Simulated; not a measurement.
## Ga5As3N2: balancing the decomposition

Theory: DFT PBE, scalar-relativistic, plane waves, PAW. Settings: cutoff 420 eV, Γ-centred meshes spaced at most about 0.3 Å⁻¹, and about 0.25 Å⁻¹ or finer for metals (2π included), Gaussian smearing. No spin polarisation.

The zero of energy is the elements' standard structures at the same level (N₂ as a molecule); no fitted shifts are applied.

These are static total energies at zero pressure. The reference form of As is held partly by dispersion forces, which this level lacks.

A trial structure of Ga5As3N2 (reached from: As and N ordered on rock salt sites; relaxed: space group C2/m (No. 12), a = 9.503 Å, b = 5.071 Å, c = 8.565 Å, β = 122.0°) has a formation energy of 0.118 eV/atom. At its composition the lowest mixture among the elements and 4 reference phases computed alike (others may be missing) consists of these:

```csv
phase,source,ΔE_f (eV/atom)
GaAs (F-43m),COD,-0.352
GaN (P6_3mc),Materials Project,-0.443
```

Question: Write the balanced decomposition and find its energy per atom, per formula unit and per mole of formula units.

Answer: Balancing Ga, As and N gives Ga5As3N2 → 3 GaAs + 2 GaN. The left side holds 10 atoms, and the products take 6/10 (GaAs) and 4/10 (GaN) of them. The mixture therefore lies at 6/10 × (-0.352) + 4/10 × (-0.443) = -0.388 eV/atom. The reaction energy is -0.388 − (0.118) = -0.506 eV/atom. Times 10 atoms that is -5.060 eV per Ga5As3N2, and times 96.485 it is -488 kJ per mole of Ga5As3N2. Decomposition is downhill, so the trial structure is unstable against this mixture.
